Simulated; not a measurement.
The relaxed structure here is a generated cell of Mg: the first start was made by placing the elements on the sites of a structure type, and the end was not matched to a known phase here, so it may be hypothetical. Known forms of Mg include space group No. 194.

One stationary structure of Mg. Space group I4₁/amd (No. 141), AFLOW prototype A_tI4_141_a (A5, as in Sn). Computed with PBEsol (plane waves to 420 eV, PAW, scalar-relativistic).

```xyz
2
Lattice="-2.8894 2.8894 1.5050 2.8894 -2.8894 1.5050 2.8894 2.8894 -1.5050" Properties=species:S:1:pos:R:3 pbc="T T T"
Mg     0.0000     2.8894     0.7525
Mg     0.0000     0.0000     0.0000
```

```json
{
  "volume_per_atom": "25.13 Å³",
  "band_gap": "no gap (metallic)",
  "Density of states at the Fermi level": "about 0.40 states/eV/atom (0.05 eV Fermi–Dirac broadening, 17×17×17 k-mesh)",
  "shortest_distances": "Mg–Mg 2.99 Å",
  "k-mesh": "17×17×17"
}
```

No spin polarisation in the result.

The run could not lose the symmetry of its start, so the end can be a saddle point.

All atoms sit on sites fixed by symmetry, so only the cell could relax.
